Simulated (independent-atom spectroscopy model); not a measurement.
X-ray reflectivity of ZnO / SrTiO₃

Calculated: specular X-ray reflectivity by Parratt recursion with Névot-Croce roughness and Henke factors; no beam divergence or background; θ is the grazing angle of incidence, not 2θ. Photon energy 17479.3 eV; layers from the top.

```
 layer  density (g/cm³)  thickness (nm)  roughness of its top (nm)
   ZnO             5.49            9.45                       0.21
SrTiO₃             5.12       substrate                       0.28
```

(θ (°), log₁₀ R): (0.100, -0.03), (0.150, -0.35), (0.200, -1.26), (0.250, -1.99), (0.300, -2.29), (0.350, -2.50), (0.400, -2.83), (0.450, -3.17), (0.500, -3.29), (0.550, -3.37), (0.600, -3.60), (0.650, -3.87), (0.700, -3.95), (0.750, -3.99), (0.800, -4.14), (0.850, -4.38), (0.900, -4.48), (0.950, -4.48), (1.000, -4.59), (1.050, -4.79), (1.100, -4.92), (1.150, -4.92), (1.200, -4.98), (1.250, -5.15), (1.300, -5.31), (1.350, -5.32), (1.400, -5.35), (1.450, -5.48), (1.500, -5.65), (1.550, -5.70), (1.600, -5.70), (1.650, -5.80), (1.700, -5.97), (1.750, -6.05), (1.800, -6.05), (1.850, -6.12), (1.900, -6.27), (1.950, -6.38), (2.000, -6.40), (2.050, -6.44), (2.100, -6.57), (2.150, -6.69), (2.200, -6.74), (2.250, -6.77), (2.300, -6.87), (2.350, -7.00), (2.400, -7.07), (2.450, -7.10), (2.500, -7.18), (2.550, -7.31), (2.600, -7.40), (2.650, -7.44), (2.700, -7.51), (2.750, -7.62), (2.800, -7.72), (2.850, -7.78), (2.900, -7.84), (2.950, -7.94), (3.000, -8.05), (3.050, -8.12)

The reflectivity stays below one half from 0.15° on. Away from its ends the grid shows no minima deeper than 0.02 in log₁₀ R, and log₁₀ R is -8.1 at 3.05°.
